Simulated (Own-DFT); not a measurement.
# An alloy series: diamond-structure SiGe

Calculated results; nothing here was measured. The program, named Own-DFT, is a retired in-house plane-wave density functional code that no person has reviewed. Each row is one single-point run on a periodic cell that was not relaxed, without spin or spin-orbit coupling.

Settings of every run: PBE; PseudoDojo norm-conserving scalar-relativistic files; cutoff 42 hartree; 5 x 5 x 5 k mesh centred on Gamma; Fermi-Dirac smearing of 0.1 eV.

Known limits, some of them of some rows only: forces on such cells failed a check on a denser k mesh; forces on such cells moved up to 12 meV/angstrom on a denser k mesh; forces on such cells passed a denser k mesh, each cell not checked; stress not checked against mesh or cutoff.

Each cell has 16 atoms, with Ge and Si placed at random on their shared sites; x is the share of Ge. Lattice constants follow the straight line between measured values of the end members, and atoms start on the ideal sites of that lattice. Every atom was also moved at random, by a Gaussian of width 0.03 Å on each axis. u is the rms move along one axis. dE is the free energy for each Ge or Si site above the straight-line part, a + b x, of the fit below.

```
    x     cell   u (Å)  volume (Å³/atom)  P (GPa)  dE (meV/site)
0.125  Ge2Si14  0.0305            20.340     2.24           11.5
0.125  Ge2Si14  0.0289            20.340     2.18            7.0
0.125  Ge2Si14  0.0341            20.340     2.24           13.5
0.125  Ge2Si14  0.0335            20.340     2.26           11.6
0.250  Ge4Si12  0.0247            20.659        ?              ?
0.500   Ge8Si8  0.0329            21.306     2.62           10.9
0.500   Ge8Si8  0.0313            21.306     2.86           28.1
0.500   Ge8Si8  0.0284            21.306     2.81           26.4
0.500   Ge8Si8  0.0296            21.306     2.72           14.3
0.750  Ge12Si4  0.0329            21.966     3.39           20.3
0.750  Ge12Si4  0.0295            21.966     3.36           14.6
0.750  Ge12Si4  0.0324            21.966     3.43           24.9
0.750  Ge12Si4  0.0283            21.966     3.30           15.5
0.875  Ge14Si2  0.0266            22.302     3.60            2.7
0.875  Ge14Si2  0.0321            22.302     3.65            9.7
0.875  Ge14Si2  0.0275            22.302     3.65            6.5
0.875  Ge14Si2  0.0325            22.302     3.70           11.3
```

## Worked fit

Fit E = a + b x + W x (1 - x) + k (u² - 0.03²) to the rows shown. It gives W = 83 ± 23 meV/site and k = 14 ± 10 eV/Å², with a scatter of 5.5 meV/site. Part of W is bond strain that relaxing the atoms would remove. The pressures follow P = 2.12 + 0.67 x + 1.25 x² GPa, with a scatter of 0.07.

## Withheld member

Question: what pressure and dE should the cell at x = 0.250 give?

The fits give 2.4 GPa and 12 meV/site. The calculation gave 2.28 GPa and 9.8 meV/site.
